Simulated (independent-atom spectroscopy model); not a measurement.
**X-ray reflectivity of ZnO / SiO₂ / Si₃N₄ / GaAs**

Model calculation of the specular X-ray reflectivity by Parratt recursion with Névot-Croce roughness and Henke factors; no beam divergence or background; θ is the grazing angle of incidence, not 2θ. Photon energy 8047.8 eV; layers from the top.

```
layer  density (g/cm³)  thickness (nm)  roughness of its top (nm)
  ZnO             5.26            3.69                       0.18
 SiO₂             1.94            25.8                       0.81
Si₃N₄             2.81            4.49                       0.85
 GaAs             5.32       substrate                       0.76
```

(θ (°), log₁₀ R): (0.080, -0.01), (0.110, -0.01), (0.140, -0.01), (0.170, -0.02), (0.200, -0.03), (0.230, -0.54), (0.260, -0.05), (0.290, -0.27), (0.320, -0.41), (0.350, -0.71), (0.380, -1.47), (0.410, -1.35), (0.440, -1.17), (0.470, -1.38), (0.500, -1.69), (0.530, -1.66), (0.560, -1.63), (0.590, -1.82), (0.620, -2.05), (0.650, -2.00), (0.680, -1.98), (0.710, -2.19), (0.740, -2.50), (0.770, -2.44), (0.800, -2.34), (0.830, -2.50), (0.860, -2.90), (0.890, -3.00), (0.920, -2.78), (0.950, -2.82), (0.980, -3.19), (1.010, -3.59), (1.040, -3.30), (1.070, -3.21), (1.100, -3.46), (1.130, -3.95), (1.160, -3.76), (1.190, -3.56), (1.220, -3.68), (1.250, -4.01), (1.280, -3.96), (1.310, -3.77), (1.340, -3.81), (1.370, -3.98), (1.400, -3.99), (1.430, -3.89), (1.460, -3.89), (1.490, -4.00), (1.520, -4.03), (1.550, -3.97), (1.580, -3.97), (1.610, -4.07), (1.640, -4.13), (1.670, -4.08), (1.700, -4.07), (1.730, -4.16), (1.760, -4.26), (1.790, -4.24), (1.820, -4.21), (1.850, -4.27)

The reflectivity stays below one half from 0.32° on. Away from its ends the grid shows 13 minima deeper than 0.02 in log₁₀ R, and log₁₀ R is -4.3 at 1.85°.
